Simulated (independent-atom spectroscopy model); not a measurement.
X-ray reflectivity of AlAs / W / SrTiO₃

Calculated: specular X-ray reflectivity by Parratt recursion with Névot-Croce roughness and Henke factors; no beam divergence or background; θ is the grazing angle of incidence, not 2θ. Photon energy 10000 eV; layers from the top.

```
 layer  density (g/cm³)  thickness (nm)  roughness of its top (nm)
  AlAs             3.29            2.67                       0.68
     W            17.97            19.2                       0.89
SrTiO₃             5.12       substrate                       0.55
```

(θ (°), log₁₀ R): (0.090, -0.01), (0.130, -0.02), (0.170, -0.02), (0.210, -0.03), (0.250, -0.04), (0.290, -0.05), (0.330, -0.07), (0.370, -0.12), (0.410, -0.28), (0.450, -1.26), (0.490, -1.02), (0.530, -1.77), (0.570, -2.16), (0.610, -1.75), (0.650, -2.19), (0.690, -4.71), (0.730, -2.59), (0.770, -2.44), (0.810, -2.82), (0.850, -4.20), (0.890, -3.22), (0.930, -2.92), (0.970, -3.15), (1.010, -4.19), (1.050, -3.84), (1.090, -3.36), (1.130, -3.48), (1.170, -4.27), (1.210, -4.50), (1.250, -3.83), (1.290, -3.87), (1.330, -4.46), (1.370, -5.08), (1.410, -4.35), (1.450, -4.32), (1.490, -4.75), (1.530, -5.33), (1.570, -4.88), (1.610, -4.80), (1.650, -5.11), (1.690, -5.49), (1.730, -5.33), (1.770, -5.29), (1.810, -5.52), (1.850, -5.73), (1.890, -5.71), (1.930, -5.76), (1.970, -5.95), (2.010, -6.07), (2.050, -6.07), (2.090, -6.19), (2.130, -6.39), (2.170, -6.46), (2.210, -6.46), (2.250, -6.59), (2.290, -6.81), (2.330, -6.89), (2.370, -6.88), (2.410, -7.01), (2.450, -7.23)

The reflectivity stays below one half from 0.45° on. Away from its ends the grid shows 10 minima deeper than 0.02 in log₁₀ R, and log₁₀ R is -7.2 at 2.45°.
